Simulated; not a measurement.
BaAlHO2 in space group P4/mmm (No. 123; Ba on 1d, Al on 1a, O on 2f, H on 1b) at seven volumes, plane-wave PAW PBE, shape and atoms relaxed at each. One row is withheld.

```tsv
V (Å³/atom)	P (GPa)
10.876	13.97
11.234	8.55
11.593	3.94
11.951	0.00
12.310	-3.34
12.668	-6.20
13.027	?
```

Fit the shown pressures and predict the withheld one.

Third-order Birch–Murnaghan: P = (3/2)B₀(x^(7/2) − x^(5/2))[1 + (3/4)(B′ − 4)(x − 1)] with x = (V₀/V)^(2/3). Least squares on the six rows gives V₀ = 11.952 Å³/atom, B₀ = 120.8 GPa, B′ = 4.31. At V = 13.027, x = 0.9442 and P = -8.65 GPa. The run itself gave -8.63 GPa.

The start of the workflow was typed in or built on a structure type; neither database checked (COD, Materials Project) lists it. Its standing as an ambient phase is unchecked. Symmetry was held in the PBE relaxation; its stability against distortions is not shown here. Spin–orbit coupling is left out wherever it is not named.

Potentials: the earlier of the program's two PAW sets.
